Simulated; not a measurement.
Tl:
```
Tl
1.0
    1.69550     0.97890     8.18825
   -1.69550     0.97890     8.18825
    0.00000    -1.95779     8.18825
Tl
3
Direct
  0.00000   0.00000   0.00000
  0.22147   0.22147   0.22147
  0.77853   0.77853   0.77853
```

Relaxed with LDA. Special points in fractions of this cell's reciprocal vectors: Γ (0.000, 0.000, 0.000); T (0.500, 0.500, 0.500); H2 (0.824, 0.176, 0.500); H0 (0.500, -0.176, 0.176); L (0.500, 0.000, 0.000); S0 (0.338, -0.338, 0.000); S2 (0.662, 0.000, 0.338); F (0.500, 0.000, 0.500).

Question: List the band energies nearest the Fermi level at these points for LDA in a plane-wave PAW code.

Answer: In eV from the Fermi level; about four levels below and three above (degenerate sets whole), none deeper than 8.9 eV; points with the same levels are listed once.

```json
[
 {"k": "Γ", "below": "-7.82 -7.72", "above": "0.64 0.70 8.79 8.79"},
 {"k": "T", "below": "-5.23 -3.10", "above": "6.23 6.38 8.30 8.30"},
 {"k": "H2", "below": "-4.27 -1.31 -0.66 -0.35", "above": "1.01 1.02 2.03"},
 {"k": "L", "below": "-4.28 -2.65 -1.26 -1.00", "above": "3.51 4.35 4.75"},
 {"k": "S0", "below": "-4.45 -4.20 -1.18 -1.00", "above": "0.18 0.20 1.55"},
 {"k": "F", "below": "-4.37 -2.84 -0.98 -0.33", "above": "2.20 3.96 4.11"}
]
```

Space group R-3m (9R (Sm type)). The workflow started from a Materials Project entry (that database holds measured and hypothetical structures alike); the Crystallography Open Database copy checked does not list it. It is not the phase usual at ambient conditions (space group No. 194). The LDA relaxation kept the symmetry of its start; whether a distortion lowers the energy is not shown. Spin–orbit coupling is left out wherever it is not named.

Potentials: the later of the program's two PAW sets.
